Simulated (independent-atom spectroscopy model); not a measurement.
**X-ray reflectivity of NiO / SnO₂ / Si**

Model calculation of the specular X-ray reflectivity by Parratt recursion with Névot-Croce roughness and Henke factors; no beam divergence or background; θ is the grazing angle of incidence, not 2θ. Photon energy 6930.3 eV; layers from the top.

| layer | density (g/cm³) | thickness (nm) | roughness of its top (nm) |
| --- | --- | --- | --- |
| NiO | 5.73 | 2.66 | 0.74 |
| SnO₂ | 6.07 | 4.64 | 0.64 |
| Si | 2.33 | substrate | 0.17 |

(θ (°), log₁₀ R): (0.100, -0.01), (0.150, -0.02), (0.200, -0.03), (0.250, -0.06), (0.300, -0.22), (0.350, -0.36), (0.400, -0.52), (0.450, -0.70), (0.500, -0.91), (0.550, -1.15), (0.600, -1.43), (0.650, -1.75), (0.700, -2.14), (0.750, -2.63), (0.800, -3.24), (0.850, -3.46), (0.900, -3.14), (0.950, -2.93), (1.000, -2.84), (1.050, -2.82), (1.100, -2.86), (1.150, -2.95), (1.200, -3.08), (1.250, -3.27), (1.300, -3.52), (1.350, -3.85), (1.400, -4.32), (1.450, -4.97), (1.500, -4.93), (1.550, -4.48), (1.600, -4.22), (1.650, -4.09), (1.700, -4.03), (1.750, -4.03), (1.800, -4.08), (1.850, -4.16), (1.900, -4.29), (1.950, -4.45), (2.000, -4.65), (2.050, -4.86), (2.100, -5.05), (2.150, -5.12), (2.200, -5.08), (2.250, -4.99), (2.300, -4.92), (2.350, -4.87), (2.400, -4.86), (2.450, -4.87), (2.500, -4.91), (2.550, -4.97), (2.600, -5.04), (2.650, -5.13), (2.700, -5.21), (2.750, -5.29), (2.800, -5.36), (2.850, -5.40), (2.900, -5.42), (2.950, -5.44), (3.000, -5.45), (3.050, -5.47)

The reflectivity stays below one half from 0.35° on. Away from its ends the grid shows 3 minima deeper than 0.02 in log₁₀ R, and log₁₀ R is -5.5 at 3.05°.
